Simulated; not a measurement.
Pd3I: what symmetry allows forces and stress to be

```
Pd I
1.0
    -2.17592    2.04658    3.76124
     2.21824   -2.04658    3.78469
     2.17592    2.04658   -3.76124
Pd I
3 1
Direct
  0.74575 0.24806 0.50232
  0.25172 0.75487 0.50314
  0.50322 0.50602 0.00280
  0.99931 0.99105 0.99174
```

Theory: DFT PBE, scalar-relativistic, plane waves, PAW.

Settings: cutoff 420 eV, Γ-centred mesh 12×12×12 on the computed 4-atom cell, Gaussian smearing of 0.10 eV; no spin polarisation.

This distorted cell has space group Cm, with 2 operations.

Q: Without a calculation: in which directions can each atom feel a force?

A: A force must be left unchanged by every operation that keeps its atom in place, so it lies in the space that those operations leave fixed. Atoms that the group maps onto each other feel forces of one size.
```csv
atom,site symmetry,operations at the site,equivalent to atom,allowed force (Cartesian)
Pd1,m,2,1,"in the plane normal to (0.00, 1.00, 0.00)"
Pd2,m,2,2,"in the plane normal to (0.00, 1.00, 0.00)"
Pd3,m,2,3,"in the plane normal to (0.00, 1.00, 0.00)"
I4,m,2,4,"in the plane normal to (0.00, 1.00, 0.00)"
```

That leaves 8 independent force components of 12, tied by 2 conditions that the forces sum to zero, so 6 remain. A relaxation in this cell that keeps the symmetry moves the atoms in these directions alone.

Q: And the stress tensor?

A: It must be invariant under the point group, which leaves 4 independent components: yz, xy vanish.

Q: Do the computed values obey this?

A: Yes. Forces (eV/Å):
```
Pd1  0.000  0.000  0.136
Pd2  0.004  0.000  0.137
Pd3  0.020  0.000 -0.217
I4  -0.023  0.000 -0.055
```

Stress (GPa, compression positive, xx yy zz yz xz xy): 4.87 8.35 7.45 0.00 -0.29 0.00. The program imposes the same operations on density, forces and stress, so this confirms the analysis and is no independent test of the calculation.

 Spin polarisation was left out, and a magnetic state may lie lower.

Run time: the PBE single point behind this (4 atoms in its input) took 53 s (wall time) on one thread (processor not recorded). The program was a development build.
